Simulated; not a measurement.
PaGe2 (AlB2-type structure)

Computed with an electronic-structure code (plane waves, PAW, 420 eV cutoff): PBEsol, scalar-relativistic, collinear spin, 8×8×8 k-mesh, Gaussian smearing of 0.05 eV; PAW files: the program's generated set soft_2.

```
Pa Ge
1.0
     4.30803    0.00000    0.00000
    -2.15402    3.73086    0.00000
     0.00000    0.00000    3.75249
Pa Ge
1 2
Cartesian
  0.0000 0.0000 0.0000
  0.0000 2.4872 1.8762
  2.1540 1.2436 1.8762
```

The start was a prototype's sites filled with these elements, not a measured cell.

Magnetic state: non-magnetic, site spin moments none.

The cell is relaxed to zero pressure at this level.

Path: Γ–M–K–Γ–A–L–H–A | L–M | H–K, with Γ = (0.000, 0.000, 0.000), M = (0.500, 0.000, 0.000), K = (0.333, 0.333, 0.000), A = (0.000, 0.000, 0.500), L = (0.500, 0.000, 0.500), H = (0.333, 0.333, 0.500) in reciprocal vectors of the calculation's cell.

Bands as a text map, energy in eV from the Fermi level (dashes), each leg drawn with the same width, + spin up, o spin down, # both:
```
  2.86 |  ###             ##     #              # ##          # #  ####    
  2.57 |   #####          ##  # # #   ## #       ##  # #       # ####  ##  
  2.29 |#     # ####   ####  ###   #  #        ##  #   ##       ##         
  2.00 | #  ############ ## #  #    ##  # #####         #####  ####     ###
  1.71 |  ##      #  ## #  #           #            # #      ##          ##
  1.43 |## ## #######  #  # ### ##       #           # #        ###        
  1.14 |    ###############    #  #########################################
  0.86 |#############################  ################  ##################
  0.57 |###  ##         ## ####### #############################   ####    
  0.29 |   #########    ###      #########   ####  #######   ###### ####   
  0.00 |#######-######-#-#####---##---#-#-####---##---#---##-------###-###-
 -0.29 | ##  ###### ### #  ## ###      # #    ###  #        #    ##      ##
 -0.57 |    #      # # ##       #  #                #  #        #          
 -0.86 |            ## # ##    #    # # #               ##   #             
 -1.14 |   #         ## #     #  #   # #             #  #      #          #
 -1.43 |####       ##  # #####    ## ##               #       #          # 
 -1.71 |##  #######     ######      #                  ###       ##     #  
 -2.00 |  ##                  #      # #              #       ###          
 -2.29 |    #    #                  #   #######          #######       #   
 -2.57 |     #              #      #           #### ##             ####    
 -2.86 | #    # #              #  ###            # #     #   #  #          
 -3.14 |       #                 ##  #         ##       #        ##        
 -3.43 |     ###                ##    #       #  ####  #    #    ###       
 -3.71 |#####   #          ######    #    #### ##   ###   ##    #   #      
 -4.00 |#                 #  #         # #    #      #  #      #     #     
 -4.29 |         #                      #                     #            
 -4.57 |                 #       #      ### ##              ##        #    
 -4.86 | #        #         #         #    #          #   ##               
        Γ      M      K      Γ      A      L      H      AL       MH      K
```

(1) By these bands, is it a metal or an insulator, and if it has a gap, where are the band edges on this path?

Answer:

(1) A metal: bands cross the Fermi level.

The calculation's cell holds 41 valence electrons, an odd number. Without magnetic order each band takes two, so one stays part-filled and the crystal must be a metal. (Only strong correlation, outside this picture, could make a Mott insulator of it.)

Spin–orbit coupling, which matters for such heavy elements, is left out. The starting moments died out; a magnetic state reached from other starts isn't excluded.

A run of the calculation behind this (3 atoms in its input, 2 SCF iterations) needed 11 s on 4 threads of Arm Neoverse V2. The command was `dft run input.yaml --threads 4 --pin off --max-ram 4096MiB --backend cpu --events-out ev --progress --plain --runs-dir out`. The host was shared with other jobs. The program was a development build.
